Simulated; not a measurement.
Input:

LiCl:
```cif
data_ClLi
_chemical_formula_sum 'Li1 Cl1'
_space_group_name_H-M_alt 'P 1'
_space_group_IT_number 1
_cell_length_a 3.86585
_cell_length_b 3.86585
_cell_length_c 3.86585
_cell_angle_alpha 60.000
_cell_angle_beta 60.000
_cell_angle_gamma 60.000
loop_
_space_group_symop_operation_xyz
  'x, y, z'
loop_
_atom_site_label
_atom_site_type_symbol
_atom_site_fract_x
_atom_site_fract_y
_atom_site_fract_z
_atom_site_occupancy
Li1 Li 0.00000 0.00000 0.00000 1
Cl1 Cl 0.25000 0.25000 0.25000 1
```

This is the r²SCAN-relaxed structure.

Task: All from plane-wave PAW r²SCAN, unless another level is named. Give the Bader charges.

Result: Li +0.90, Cl -0.90 e.

Space group F-43m (zinc blende). The start of the workflow was typed in or built on a structure type; neither database checked (COD, Materials Project) lists it. It is not the phase usual at ambient conditions (space group No. 225). Symmetry was held in the r²SCAN relaxation; whether a distortion lowers the energy is not shown.

Potentials: the later of the program's two PAW sets.
